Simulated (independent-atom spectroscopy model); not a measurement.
Calculated thin-foil intensities (RBEB ionisation, xraylib yields and rates) for an ideal detector. Only a fixed set of main lines is modelled (Kα, Kβ; from Sc Lℓ, Lη, Lα, Lβ1-4,6,15, Lγ1-3; from Gd Mα and Mβ, which are rough), and Siegbahn partners within 80 eV are merged at their weighted mean. Lines under 0.5 % are left out. Conditions: 100 keV beam, spectrum up to 10 keV.

**Question.** Every element of the compound shows at least one peak. Which elements are present, and in what ratio?

```
energy (keV)  relative intensity
       1.204                 4.5
       1.245                 1.7
       1.379               100.0
       1.419                42.7
       1.482                 1.4
       1.490                 5.9
       1.542                0.52
       1.694                34.2
       1.752                14.7
       1.823                 2.0
       2.010                25.0
       2.136                 1.1
       2.996                16.4
       3.147                 9.5
```

In this model the signal per atom, relative to the largest, is 0.581 for the peak at 1.379, 0.597 for the peak at 1.694, 0.508 for the peak at 2.010, 1.00 for the peak at 2.996.

**Answer.** Rb₇Th₂P₆Se₂₁. Assignments: 1.204 Se Lℓ, 1.245 Se Lη, 1.379 Se Lα1,2, 1.419 Se Lβ1, 1.482 Rb Lℓ, 1.490 Se Lβ3,4, 1.542 Rb Lη, 1.694 Rb Lα1,2, 1.752 Rb Lβ1, 1.823 Rb Lβ3,4, 2.010 P Kα1,2, 2.136 P Kβ1,3, 2.996 Th Mα1,2, 3.147 Th Mβ. Intensity over signal per atom gives Se 100.0/0.581 ≈ 170, Rb 34.2/0.597 ≈ 57, P 25.0/0.508 ≈ 49, Th 16.4/1.00 ≈ 16, in the ratio 21 : 7 : 6 : 2.
